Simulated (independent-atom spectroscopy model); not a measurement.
**X-ray reflectivity of Si₃N₄ / Co / PbS / SiO₂**

Model calculation of the specular X-ray reflectivity by Parratt recursion with Névot-Croce roughness and Henke factors; no beam divergence or background; θ is the grazing angle of incidence, not 2θ. Photon energy 17479.3 eV; layers from the top.

```
layer  density (g/cm³)  thickness (nm)  roughness of its top (nm)
Si₃N₄             2.71            33.6                       0.83
   Co             8.34            5.78                       0.29
  PbS             6.95            46.7                       0.61
 SiO₂              2.2       substrate                       0.52
```

(θ (°), log₁₀ R): (0.060, 0.00), (0.070, 0.00), (0.080, 0.00), (0.090, 0.00), (0.100, -0.01), (0.110, -0.01), (0.120, -0.11), (0.130, -0.04), (0.140, -0.06), (0.150, -0.16), (0.160, -0.22), (0.170, -0.28), (0.180, -0.47), (0.190, -0.77), (0.200, -0.86), (0.210, -0.73), (0.220, -0.94), (0.230, -1.13), (0.240, -1.34), (0.250, -1.49), (0.260, -1.35), (0.270, -1.36), (0.280, -1.89), (0.290, -2.19), (0.300, -1.94), (0.310, -1.97), (0.320, -2.22), (0.330, -2.15), (0.340, -2.67), (0.350, -3.72), (0.360, -3.00), (0.370, -2.49), (0.380, -2.95), (0.390, -2.95), (0.400, -2.94), (0.410, -3.55), (0.420, -4.05), (0.430, -2.91), (0.440, -2.72), (0.450, -3.23), (0.460, -3.20), (0.470, -3.06), (0.480, -3.03), (0.490, -3.24), (0.500, -2.94), (0.510, -2.88), (0.520, -3.31), (0.530, -3.66), (0.540, -3.17), (0.550, -2.97)

The reflectivity stays below one half from 0.18° on. Away from its ends the grid shows 10 minima deeper than 0.02 in log₁₀ R, and log₁₀ R is -3.0 at 0.55°. Above the critical angle this step would barely resolve the fastest fringes.
